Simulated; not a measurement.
CdTe (zinc blende, space group No. 216) at seven volumes, HSE06 (plane waves, PAW), scaled uniformly. One row is withheld.

```tsv
V (Å³/atom)	P (GPa)	gap on the k-mesh (eV)
32.171	4.63	1.83
33.231	?	?
34.292	1.29	1.61
35.352	-0.01	1.50
36.413	-1.10	1.40
37.474	-2.02	1.31
38.534	-2.80	1.21
```

### Question
Fit the shown pressures and predict the withheld one.

### Answer
P = (3/2)B₀(x^(7/2) − x^(5/2))[1 + (3/4)(B′ − 4)(x − 1)] with x = (V₀/V)^(2/3). Least squares on the six rows gives V₀ = 35.347 Å³/atom, B₀ = 39.6 GPa, B′ = 4.61. At V = 33.231, x = 1.0420 and P = 2.82 GPa. The run itself gave 2.82 GPa.

### Question
Do the same for the gap.

### Answer
A parabola in y = ln(V/V₀) gives E_g = 1.50 + (-3.4)y + (1)y² eV; at y = -0.0617 that is 1.72 eV. The run gave 1.72 eV.

Space group F-43m (zinc blende). Symmetry was held in the HSE06 relaxation. Scalar-relativistic: spin–orbit coupling is off unless named, which matters more the heavier the elements.

Potentials: the later of the program's two PAW sets.
